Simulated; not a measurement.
## Stress against strain in TiAu

```xyz
2
Lattice="3.2540 0.0000 0.0000 0.0000 3.2540 0.0000 0.0000 0.0000 3.2540" Properties=species:S:1:pos:R:3 pbc="T T T"
Ti    1.6270    1.6270    1.6270
Au    0.0000    0.0000    0.0000
```

Atoms are numbered in the order listed.

The cell comes from COD entry 1510312, which wasn't checked; take it as a given geometry.

Spin polarisation is left out, and whether a magnetic state lies lower isn't shown here.

Spin–orbit coupling is left out, though it moves levels of the heavy atoms by tenths of an eV or more.

These are results of DFT, PBEsol, all-electron LAPW, scalar-relativistic, not measurements.

Numerical set-up: a Γ-centred 10×10×10 k mesh, Fermi–Dirac smearing of 0.08 eV, basis error target 1 meV/atom, no spin polarisation.

The strain is applied along the Cartesian axes of the cell as listed (the other components stay zero). Fractional coordinates are held (clamped ions).

σ is the change of stress from the unstrained cell, whose pressure is -4.79 GPa (positive in compression); in σ tension is positive, so slopes are stress–strain coefficients at that pressure. In a metal the k mesh adds noise.

Only quantities that a quadratic follows smoothly over the whole series are listed; rougher ones are left out.

```csv
εzz,σzz (GPa),σxx (GPa)
-0.0200,-2.64,-2.97
0.0000,0.00,0.00
0.0100,1.25,1.36
0.0200,2.45,2.64
```

Question: Fit the series and read off the stiffness at zero strain.

Answer: Least-squares fits y = p0 + p1 x + p2 x² to the rows give σzz (GPa): p1 = 127, p2 = -240; σxx (GPa): p1 = 140, p2 = -410. So C11 = 127 GPa and C12 = 140 GPa, which gives B = (C11 + 2 C12)/3 = 136 GPa.

Question: One run, at εzz = -0.0100, is withheld. Predict its row.

Answer: The fits give -1.30, -1.44; the run gave -1.30, -1.44.

Run times: 5 timed runs behind this (inputs of 2 atoms) needed 23 to 31 s of wall time each (median 29 s), on one thread of Arm Neoverse V2 or Intel Xeon 6975P-C (Granite Rapids). Launch command: `dft run input.yaml --threads 1 --pin off --max-ram 3072MiB --backend cpu --events-out ev --progress --plain --runs-dir out`. The hosts were shared with other jobs. The program was a development build.
